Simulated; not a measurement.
The relaxed structure here is a generated cell of TiC: the first start was made by placing the elements on the sites of a structure type, and the end was not matched to a known phase here, so it may be hypothetical. Known forms of TiC include space group No. 225.

A relaxed structure of TiC. All values below come from PBEsol (plane waves to 420 eV, PAW, scalar-relativistic).

```
CELL_PARAMETERS angstrom
      1.46830     0.84772     5.28792
     -1.46830     0.84772     5.28792
      0.00000    -1.69545     5.28792
ATOMIC_POSITIONS crystal
  Ti 0.08995 0.08995 0.08995
  C  0.66525 0.66525 0.66525
  Ti 0.91005 0.91005 0.91005
  C  0.33475 0.33475 0.33475
```

Question: Determine the symmetry and give the standard cell with its independent sites.

Answer: Space group R-3m, hexagonal axes (No. 166); a = 2.937 Å, b = 2.937 Å, c = 15.864 Å, α = 90.00°, β = 90.00°, γ = 120.00°

| atom | site | symmetry | x | y | z |
|---|---|---|---|---|---|
| Ti | 6c | 3m | 0.0000 | 0.0000 | 0.0899 |
| C | 6c | 3m | 0.0000 | 0.0000 | 0.3347 |

Question: Give the shortest distances between elements (the closest pairs, up to four, under 3.6 Å).

Answer: C–C 1.70 Å; C–Ti 2.20 Å; Ti–Ti 2.85 Å.

```json
{
  "volume_per_atom": "9.87 Å³",
  "band_gap": "zero (metallic)",
  "Density of states at the Fermi level": "about 0.46 states/eV/atom (0.05 eV Fermi–Dirac broadening, 18×18×18 k-mesh)"
}
```

The run was done without spin polarisation, so magnetic states were not tried.

The run could not lose the symmetry of its start: the end is stationary, and may be a saddle point rather than a minimum.

It was reached from a four-atom cell of the Fm-3m (No. 225) structure (rock salt type) in which one C and one Ti had changed places. It lies +1.01 eV/atom against the ordered rock salt structure.
